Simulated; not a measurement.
Pd₃Au (Cu3Au type), relaxed with PBE (plane waves, PAW): a = 3.9953 Å, b = 3.9953 Å, c = 3.9953 Å, α = 90.00°, β = 90.00°, γ = 90.00°.

```
Item            Value
--------------  -----
ΔH_f (eV/atom)  -0.06
```

**Question.** The same phase is relaxed and computed with r²SCAN in the same code. What are the cell and these values now?

**Answer.** a = b = c = 3.9612 Å, α = β = γ = 90.00°.

* **ΔH_f (eV/atom)**: -0.07

Standing as an ambient phase not checked: Pd3Au, Cu3Au type. Perhaps ordered models of mixed-site phases: Pd3Au, Cu3Au type. All cells were relaxed under the symmetry of their starts (and spin orders); stability against distortions was not tested throughout. Rows with no word on spin ran without spin polarisation. Spin–orbit coupling is left out wherever it is not named.

Potentials: the later of the program's two PAW sets.

The program is a plane-wave DFT code.

Formation energies count from the lowest solids of the elements computed at the same level, not from gases.
